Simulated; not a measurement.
W$_{2}$CS$_{2}$:
```xyz
5
Lattice="3.2661 0.0000 0.0000 -1.6330 2.8285 0.0000 0.0000 0.0000 37.0000" Properties=species:S:1:pos:R:3 pbc="T T F"
S      0.0000     1.8857    15.8507
W      1.6330     0.9428    17.4514
C      0.0000     0.0000    18.5000
W      0.0000     1.8857    19.5486
S      1.6330     0.9428    21.1493
```
Free-standing layer in the xy plane with vacuum along z and no interaction between images.

In-plane strain on the r²SCAN+D4-relaxed layer, atoms relaxed; the unnamed program at the r²SCAN+D4 level (PAW). Strained cells keep their symmetry and size, so buckling under compression is not allowed; words on stability below refer to the unstrained layer.

```tsv
strain x / y (%)	ΔE (meV/atom)	tension xx (N/m)	tension yy (N/m)	thickness (Å)	work function (eV)
-4 / -4	50.2	-11.38	-11.38	5.52	4.98
-2 / -2	?	?	?	?	?
-1 / 0	1.2	-2.04	-0.74	5.32	5.25
0 / 0	0.0	-0.01	-0.01	5.30	5.27
1 / 0	?	?	?	?	?
2 / 2	10.1	4.22	4.22	5.19	5.53
4 / 4	38.8	8.12	8.12	5.09	5.89
```

Q: Fill in the missing entries.

A: 
- -2 / -2, ΔE (meV/atom): 12.9
- -2 / -2, tension xx (N/m): -5.50
- -2 / -2, tension yy (N/m): -5.50
- -2 / -2, thickness (Å): 5.41
- -2 / -2, work function (eV): 5.12
- 1 / 0, ΔE (meV/atom): 0.7
- 1 / 0, tension xx (N/m): 0.98
- 1 / 0, tension yy (N/m): 0.87
- 1 / 0, thickness (Å): 5.27
- 1 / 0, work function (eV): 5.33

Space group P-3m1 (M2XT2 MXene (fcc sites)-type). The layer was typed in or built on a layer type; whether it exists free-standing was not checked. The cell was relaxed with r²SCAN+D4 under the symmetry of its start; its stability against distortions is not shown here. No spin polarisation was allowed. Scalar-relativistic: spin–orbit coupling is off unless named, which matters more the heavier the elements.

Potentials: the later of the program's two PAW sets.
